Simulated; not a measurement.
This guess for Ta2Cr3Si is about to be relaxed.

```
CELL_PARAMETERS angstrom
2.04584 -4.06200 0.00000
2.04584 4.06200 0.00000
0.00000 0.00000 5.48075
ATOMIC_POSITIONS crystal
Ta 0.00000 0.50000 0.50000
Ta 0.50000 0.00000 0.50000
Cr 0.00000 0.00000 0.00000
Cr 0.50000 0.50000 0.82040
Cr 0.50000 0.50000 0.17960
Si 0.50000 0.50000 0.50000
```

Level of theory: DFT PBE, scalar-relativistic, plane waves, PAW. Cutoff 420 eV, Gaussian smearing, Γ-centred meshes. Cell and atoms relax first on a coarse mesh and then on a finer one. In between, the cell is made exact in the group found at 0.06 Å. In metals the finer mesh still leaves noise of several meV/atom or more. The steps can't lower the symmetry of their start, moments included. Collinear spin, starting moments 0 0 3 -3 -3 0 μB in the order of the atoms.

A guess keeps its type if space group and coordination stay and the shape of the cell changes little (axis ratios within about 15 %, angles within 6°); the volume may change.

Question: Does this structure survive the relaxation?

Answer: It doesn't keep its type. The symmetry stays Cmmm (No. 65). The volume per atom grows by 44.2 %, from 15.2 to 21.9 Å³. The shortest distance goes from 1.76 Å (Cr–Si) to 1.64 Å (Cr–Cr). Counting neighbours within 15 % of an atom's shortest distance, the start has Cr 2/4, Si 2, Ta 4 and the end Cr 1/4, Si 6, Ta 2. In detail, at the end Ta is surrounded by 2 Si at 2.35 Å, 2 Ta at 2.92 Å, 4 Cr at 3.24 Å and 2 Ta at 3.69 Å; around Cr on a site of symmetry mmm lie 4 Cr at 3.03 Å; around Si lie 2 Cr at 2.23 Å and 4 Ta at 2.35 Å; 1 more site not described.

```cif
data_structure
_symmetry_space_group_name_H-M 'Cmmm'
_symmetry_Int_Tables_number 65
_cell_length_a 5.8322
_cell_length_b 7.3814
_cell_length_c 6.1041
_cell_angle_alpha 90.000
_cell_angle_beta 90.000
_cell_angle_gamma 90.000
_cell_volume 262.78
loop_
_atom_site_label
_atom_site_type_symbol
_atom_site_symmetry_multiplicity
_atom_site_Wyckoff_symbol
_atom_site_fract_x
_atom_site_fract_y
_atom_site_fract_z
_atom_site_occupancy
Ta1 Ta 4 f 0.25000 0.25000 0.50000 1
Cr1 Cr 2 a 0.00000 0.00000 0.00000 1
Cr2 Cr 4 l 0.50000 0.00000 0.86543 1
Si1 Si 2 c 0.50000 0.00000 0.50000 1
```

The zero of energy is the elements' standard structures at the same level; no fitted shifts are applied.

Question: At what energy does it end?

Answer: +1.62 eV/atom. A positive value: parting into the elements would lower its energy.

The last run used collinear spin, an 8×8×6 mesh (in the run's order of axes) for its 6-atom cell and Gaussian smearing of 0.10 eV. Spin–orbit coupling, which can matter for Ta, is left out. The magnetic state reached may not be the lowest. A structure relaxed within its symmetry needn't be a true minimum.

In counts of neighbours, a slash parts the counts of unlike sites.

Wall time of the runs with 6 atoms in the input, where recorded: PBE single point, 10 s; PBE cell relaxation (2 runs), 80 s to 2.7 min each. They ran on 4 threads of Intel Xeon Platinum 8259CL (Skylake/Cascade Lake). Launch command: `dft run input.yaml --threads 4 --pin off --max-ram 8192MiB --backend cpu --events-out ev --progress --plain --runs-dir out`. Each time covers all that its run computed. The hosts were shared with other jobs. The program was a development build.
